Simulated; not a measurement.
## B4Pd: balancing the decomposition

Theory: DFT PBE, scalar-relativistic, plane waves, PAW. Settings: cutoff 420 eV, Γ-centred meshes spaced at most about 0.3 Å⁻¹, and about 0.25 Å⁻¹ or finer for metals (2π included), Gaussian smearing. No spin polarisation.

Energies over the elements count from the elements' standard structures at the same level, with no fitted energy shifts.

All energies are static (0 K, no zero-point motion).

A trial structure of B4Pd (reached from: random cell; relaxed: space group P-6m2 (No. 187), a = 3.011 Å, c = 5.935 Å) has a formation energy of 0.480 eV/atom. It holds B–B nets (shortest 1.69 Å). At its composition the lowest mixture among the elements and 6 reference phases computed alike (others may be missing) consists of these:

```tsv
phase	source	ΔE_f (eV/atom)
B (solid)	element	0.000
BPd2 (Pnnm)	COD	-0.275
```

**Question.** Write the balanced decomposition and find its energy per atom, per formula unit and per mole of formula units.

**Answer.** Balancing B and Pd gives 2 B4Pd → 7 B + BPd2. The left side holds 10 atoms, and the products take 7/10 (B) and 3/10 (BPd2) of them. The mixture therefore lies at 7/10 × (0.000) + 3/10 × (-0.275) = -0.083 eV/atom. The reaction energy is -0.083 − (0.480) = -0.563 eV/atom. Times 5 atoms that is -2.815 eV per B4Pd, and times 96.485 it is -272 kJ per mole of B4Pd. Decomposition is downhill, so the trial structure is unstable against this mixture.
